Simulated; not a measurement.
## How far is this Rb7Br from the hull?

Level of theory: DFT PBE, scalar-relativistic, plane waves, PAW. Settings: cutoff 420 eV, Γ-centred meshes spaced at most about 0.3 Å⁻¹, and about 0.25 Å⁻¹ or finer for metals (2π included), Gaussian smearing. No spin polarisation.

Formation energies are uncorrected and refer to the elements' standard structures at the same level. The references include crystalline Br.

These are static total energies at zero pressure. A magnetic state wasn't ruled out in cells without spin, among them Rb7Br Fm-3m. The reference form of Br is held partly by dispersion forces, which this level lacks.

The competitors are the elements and 2 reference phases of this chemical system (from databases or known types: RbBr, RbBr3), relaxed at the same level; other known phases may be missing.

The candidate was reached from: CuPt7 type (Fm-3m).

```cif
data_structure
_symmetry_space_group_name_H-M 'Fm-3m'
_symmetry_Int_Tables_number 225
_cell_length_a 13.5540
_cell_length_b 13.5540
_cell_length_c 13.5540
_cell_angle_alpha 90.000
_cell_angle_beta 90.000
_cell_angle_gamma 90.000
_cell_volume 2490.03
loop_
_atom_site_label
_atom_site_type_symbol
_atom_site_symmetry_multiplicity
_atom_site_Wyckoff_symbol
_atom_site_fract_x
_atom_site_fract_y
_atom_site_fract_z
_atom_site_occupancy
Rb1 Rb 4 b 0.50000 0.00000 0.00000 1
Rb2 Rb 24 d 0.00000 0.75000 0.75000 1
Br1 Br 4 a 0.00000 0.00000 0.00000 1
```

Q: Where does it stand against these competitors?

A: Not stable. Its formation energy is -0.262 eV/atom. The lowest competing mixture at this composition is this:

```json
{"phase": "Rb", "space group": "-", "source": "element", "share of atoms": "0.7500", "ΔE_f (eV/atom)": "-0.0019"}
{"phase": "RbBr", "space group": "Fm-3m (No. 225)", "source": "textbook type", "share of atoms": "0.2500", "ΔE_f (eV/atom)": "-1.770"}
```

The lowest database cell of Rb (-0.0019) lies slightly below the reference, hence the non-zero entry.

The mixture lies at -0.444 eV/atom, and the candidate lies 182 meV/atom above it. The candidate matches no cell in the subsets of the Crystallography Open Database and the Materials Project at hand. It is metastable at best. Whether it is a true minimum wasn't tested by phonons.
